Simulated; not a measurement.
## Notes on a calculation: FrF (rocksalt structure)

Level of theory: DFT, PBEsol, scalar-relativistic, no spin polarisation; plane waves to 600 eV with PAW datasets, Γ-centred 8×8×8 mesh, 0.05 eV Gaussian smearing. The datasets are the program's generated set soft_2.

This is a trial structure made by placing the elements on a prototype's sites, so it needn't be the stable form.

The first cell:

```
Fr F
1.0
     0.00000    3.27927    3.27927
     3.27927    0.00000    3.27927
     3.27927    3.27927    0.00000
Fr F
1 1
Direct
  0.50000 0.50000 0.50000
  0.00000 0.00000 0.00000
```

The runs in order:

| run | level | k-mesh | kind | V (Å³/atom) | P (GPa) | E − E(final) (meV/atom) | gap on the mesh (eV) |
| --- | --- | --- | --- | --- | --- | --- | --- |
| 1 | PBEsol | 8×8×8 | fixed cell | 35.26 | -3.0 | 77.7 | 3.92 |
| 2 | PBEsol | 8×8×8 | fixed cell | 34.56 | -2.9 | 64.8 | 3.96 |
| 3 | PBEsol | 8×8×8 | fixed cell | 32.83 | -2.4 | 35.9 | 4.07 |
| 4 | PBEsol | 8×8×8 | fixed cell | 31.19 | -1.8 | 13.9 | 4.17 |
| 5 | PBEsol | 8×8×8 | fixed cell | 29.63 | -1.0 | 0.0 | 4.28 |

At this volume the pressure is -0.97 GPa; it isn't quite the equilibrium of this level of theory.

The final structure (symmetry read at 0.01 Å). The structure is cubic, space group Fm-3m (No. 225). The conventional cell has a = 6.189 Å, b = 6.189 Å, c = 6.189 Å, α = 90.00°, β = 90.00°, γ = 90.00°. Around Fr (site symmetry m-3m) lie 6 F at 3.09 Å. F (site symmetry m-3m) is surrounded by 6 Fr at 3.09 Å. (Neighbours are counted to 15 % beyond the shortest distance.)

- At the final geometry the gap, band path included, is 4.28 eV.
- The runs in the table took roughly 0.9 core-minutes.

**What lies behind the numbers.**

Within 0.6 eV of the edges the projected states are 92 % F 2p at the top of the valence band and 86 % Fr 7s at the bottom of the conduction band. The lowest excitation takes an electron from F back to Fr, as in ionic insulators.

Semilocal functionals underestimate band gaps, commonly by a third or more. Spin–orbit coupling, which matters for such heavy elements, is left out.
